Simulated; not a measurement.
## Profile along the La–Se line in LaSe (rock salt)

LaSe (rock salt)

```
CELL_PARAMETERS angstrom
      0.00000     3.05352     3.05352
      3.05352     0.00000     3.05352
      3.05352     3.05352     0.00000
ATOMIC_POSITIONS crystal
  La 0.00000 0.00000 0.00000
  Se 0.50000 0.50000 0.50000
```

Fields along a shortest La–Se line of a {110} plane (3.05 Å), from La to Se, interpolated on the slice's grid (step about 0.3 Å). Level of theory: r2SCAN (plane waves to 500 eV, PAW, scalar-relativistic). k mesh 13×13×13. Near the nuclei the fields are pseudised (PAW); where an atom keeps semicore shells as valence, they peak there. LaSe is run without spin polarisation. LaSe was relaxed with its symmetry unable to fall.

```json
[
 {"distance from La (Å)": "0.00", "valence electron density (e/Å³)": "1.36", "electron localisation function": "x"},
 {"distance from La (Å)": "0.30", "valence electron density (e/Å³)": "1.45", "electron localisation function": "x"},
 {"distance from La (Å)": "0.61", "valence electron density (e/Å³)": "1.63", "electron localisation function": "0.73"},
 {"distance from La (Å)": "0.92", "valence electron density (e/Å³)": "1.01", "electron localisation function": "0.82"},
 {"distance from La (Å)": "1.22", "valence electron density (e/Å³)": "0.35", "electron localisation function": "0.34"},
 {"distance from La (Å)": "1.52", "valence electron density (e/Å³)": "0.21", "electron localisation function": "0.17"},
 {"distance from La (Å)": "1.83", "valence electron density (e/Å³)": "0.34", "electron localisation function": "0.64"},
 {"distance from La (Å)": "2.14", "valence electron density (e/Å³)": "0.72", "electron localisation function": "0.79"},
 {"distance from La (Å)": "2.44", "valence electron density (e/Å³)": "2.86", "electron localisation function": "0.69"},
 {"distance from La (Å)": "2.75", "valence electron density (e/Å³)": "19.60", "electron localisation function": "x"},
 {"distance from La (Å)": "3.05", "valence electron density (e/Å³)": "45.44", "electron localisation function": "x"}
]
```

x: too close to a nucleus for the ELF to mean much.

Density on the La–Se line (3.05 Å) at its midpoint: 0.21 e/Å³. ELF at that point: 0.17.
